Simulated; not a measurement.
LiIn:
```yaml
crystal:
  lattice:
    - [0.00000, 3.45132, 3.45132]
    - [3.45132, 0.00000, 3.45132]
    - [3.45132, 3.45132, 0.00000]
  atoms:
    - { symbol: Li, position: [0.50000, 0.50000, 0.50000] }
    - { symbol: Li, position: [0.75000, 0.75000, 0.75000] }
    - { symbol: In, position: [0.00000, 0.00000, 0.00000] }
    - { symbol: In, position: [0.25000, 0.25000, 0.25000] }
```

Relaxed with PBE. Special points in fractions of this cell's reciprocal vectors: Γ (0.000, 0.000, 0.000); X (0.500, 0.000, 0.500); U (0.625, 0.250, 0.625); K (0.375, 0.375, 0.750); L (0.500, 0.500, 0.500); W (0.500, 0.250, 0.750).

### Question
List the band energies nearest the Fermi level at these points for DFT-PBE with PAW potentials.

### Answer
In eV from the Fermi level; about four levels below and three above (degenerate sets whole), none deeper than 8.9 eV; points with the same levels are listed once.

```tsv
k	below	above
Γ	–	0.32 0.67 0.67 0.67
X	-2.65 -2.65 -0.10 -0.10	6.46 6.46 6.64 6.64
U	-6.51 -5.75 -3.50 -2.22	0.04 2.06 4.65
L	-5.43 -0.72 -0.72 -0.13	0.98 0.98 3.53
W	-6.09 -6.09 -3.20 -3.20	1.87 1.87 3.16 3.16
```

Space group Fd-3m. The workflow started from a Materials Project entry (that database holds measured and hypothetical structures alike); the Crystallography Open Database files this formula in space group No. 227, but the cells were not matched. Whether it is the stable phase at ambient conditions was not checked. Symmetry was held in the PBE relaxation; its stability against distortions is not shown here. Scalar-relativistic: spin–orbit coupling is off unless named, which matters more the heavier the elements.

Potentials: the later of the program's two PAW sets.
